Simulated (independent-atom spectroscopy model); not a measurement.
# ErSb: electron backscattering and penetration

Material: ErSb, density 8.433 g/cm³ (from a cell in the Crystallography Open Database). Simulated by single-scattering Monte Carlo in a thick homogeneous target (6000 tracks per energy, so values carry statistical noise): Dirac partial-wave elastic cross sections of free atoms and continuous slowing down by the Joy-Luo formula, without straggling or secondary electrons. Tracks are followed down to 3 % of the beam energy or 100 eV, whichever is larger.

Beam tilt 30° from the normal.

```
beam (keV)  backscatter coefficient  mean exit energy / beam energy  depth holding 99 % of tracks (nm)  median deposition depth (nm)  radius holding 90 % of exits (nm)
         5                     0.45                            0.75                                140                            38                                 70
         7                     0.46                            0.75                                220                            61                                120
        20                     0.48                            0.77                               1200                           320                                610
```

Run: 0.91 s of CPU time on 1 thread of Intel(R) Xeon(R) Processor @ 2.60GHz (shared host), peak memory 0.87 GiB.
